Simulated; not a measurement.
GdBr:
Space group P-3m1 (No. 164); a = 3.848 Å, b = 3.848 Å, c = 9.969 Å, α = 90.00°, β = 90.00°, γ = 120.00°

```tsv
atom	site	symmetry	x	y	z
Gd	2d	3m.	0.3333	0.6667	0.1415
Br	2d	3m.	0.6667	0.3333	0.3347
```
The run is spin-polarised.

Relaxed at zero pressure with plane-wave PAW r²SCAN+D4.

The volume is lowered by 6 % and shape and atoms relax at that volume. What pressure results, and how do the axes share the change?

1.8 GPa; a -1.6 %, b -1.6 %, c -3.0 %; the energy rises by 10 meV/atom.

Give the new structure.


Space group P-3m1 (No. 164); a = b = 3.787 Å, c = 9.672 Å, α = β = 90.00°, γ = 120.00°

| atom | site | symmetry | x | y | z |
|---|---|---|---|---|---|
| Gd | 2d | 3m. | 0.3333 | 0.6667 | 0.1445 |
| Br | 2d | 3m. | 0.6667 | 0.3333 | 0.3440 |

The phase is kept; no other phase was compared at this pressure.

The first step of the workflow began from a Materials Project structure, measured or hypothetical; the Crystallography Open Database copy checked does not list it. Its standing as an ambient phase is unchecked. Symmetry was held in the r²SCAN+D4 relaxation; whether a distortion lowers the energy is not shown. Spin order of the final state: ferromagnetic, chosen from 2 collinear starts compared on coarse meshes (ties went to the first, and starts can fall back to one state), not a proven ground state. The 4f shell is in the valence, and the state reached may lie above the lowest one. Other orbital occupations within this spin state were not tried. No Hubbard U is applied. Spin–orbit coupling is left out wherever it is not named.

Potentials: the later of the program's two PAW sets.
